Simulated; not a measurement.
Co (fcc (Cu type), Fm-3m) is relaxed with PBE (plane waves, PAW). What lattice parameters of the conventional cell result?

a = 3.520 Å.

This is a known high-temperature phase of the composition, computed here at zero pressure and temperature. The cell was relaxed with PBE under the symmetry of its start; its stability against distortions is not shown here. The final state is ferromagnetic, chosen from 3 collinear starts compared on coarse meshes (ties went to the first, and starts can fall back to one state), not a proven ground state.

Potentials: the later of the program's two PAW sets.
